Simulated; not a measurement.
According to plane-wave PAW PBE, In$_{2}$W in the orthorhombic phase (Fddd; In on 16f, W on 8b) relaxes to a = 5.455 Å, b = 9.111 Å, c = 9.617 Å. Its formation energy from the elements is 0.64 eV/atom, with no fitted shifts.

Electronic character: metallic (no gap).

The start of the workflow was typed in or built on a structure type; neither database checked (COD, Materials Project) lists it. Its standing as an ambient phase is unchecked. The PBE relaxation kept the symmetry of its start; its stability against distortions is not shown here. No spin polarisation was allowed. Its formation energy is positive at this level, so this hypothetical compound is unstable against decomposition into In and W. Axis ratios of metals converge slowly with the k-mesh, so a and c are less sure than the volume. The references are the lowest solids computed at this level, not always the standard phases. Spin–orbit coupling is left out wherever it is not named.

Potentials: the earlier of the program's two PAW sets.
